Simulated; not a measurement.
The relaxed structure here is a generated cell of MnSi: the first start was made by a random draw of sites in a space group, and the end was not matched to a known phase here, so it may be hypothetical. Known forms of MnSi include space group No. 198.

One stationary structure of MnSi. These are PBE (plane waves to 420 eV, PAW, scalar-relativistic) values and carry that method's errors.

```xyz
2
Lattice="3.3552 0.0000 0.0000 0.0000 3.3552 0.0000 0.0000 0.0000 2.6890" Properties=species:S:1:pos:R:3 pbc="T T T"
Mn     1.6776     1.6776     0.0000
Si     0.0000     0.0000     0.0000
```

Q: Find the space group and the Wyckoff positions (tolerance 0.01 Å).

A: Space group P4/mmm (No. 123); a = b = 3.3552 Å, c = 2.6890 Å, α = β = γ = 90.00°

```json
[
 {"atom": "Mn", "site": "1c", "symmetry": "4/mmm", "x": "0.5000", "y": "0.5000", "z": "0.0000"},
 {"atom": "Si", "site": "1a", "symmetry": "4/mmm", "x": "0.0000", "y": "0.0000", "z": "0.0000"}
]
```

Q: Give the shortest distances between elements (the closest pairs, up to four, under 3.6 Å).

A: Mn–Si 2.37 Å; Mn–Mn 2.69 Å; Si–Si 2.69 Å.

```json
{
  "volume_per_atom": "15.14 Å³",
  "density": "4.55 g/cm³",
  "band_gap": "no gap (metallic)",
  "Density of states at the Fermi level": "about 0.55 states/eV/atom (0.05 eV Fermi–Dirac broadening, 14×14×17 k-mesh)",
  "magnetic_moment": "net 1.29 μB/atom, ferromagnetic"
}
```

Spin state reached: ferromagnetic (net 1.29 μB/atom), from parallel starting moments; other spin orders were not run from this start.

The run could not lose the symmetry of its start: the end is stationary, and may be a saddle point rather than a minimum.

All atoms sit on sites fixed by symmetry, so only the cell could relax.
